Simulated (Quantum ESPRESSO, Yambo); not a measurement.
# Levels of theory for the gap of WS$_{2}$ monolayer

A free-standing WS₂ monolayer (symmetry P-6m2, slab cell 16.1 Å high): one geometry, one set of PBE (pw.x of Quantum ESPRESSO, ONCV potentials, scalar-relativistic) orbitals, self-energies from Yambo (6×6×1 Γ-centred k mesh, bands 2 to 95 and a 6 Ry block in the screening, 95 bands in G with the Bruneval-Gonze terminator, plasmon pole fitted at 27.2 eV, slab-truncated Coulomb interaction, stochastic integration of W near q = 0).

The layer was cut from Materials Project entry mp-224 and relaxed with PBE+D3(BJ) in a cell 16.1 Å high, with the Coulomb interaction truncated along z.

```json
[
 {"level": "PBE (Quantum ESPRESSO)", "gap K → K (eV)": "1.92", "rough Yambo cost": "–"},
 {"level": "exchange only (Hartree-Fock self-energy on PBE orbitals)", "gap K → K (eV)": "6.75", "rough Yambo cost": "about 1/7 (6 states)"},
 {"level": "G0W0@PBE, plasmon pole", "gap K → K (eV)": "2.83", "rough Yambo cost": "1 (6 states)"}
]
```

Bare exchange has no screening and gives the widest gap.

Costs are rough ratios of core time on shared machines.

Convergence of the G0W0 settings was not tested.

Without spin-orbit coupling, band edges of such heavy elements can be off by tenths of an eV.
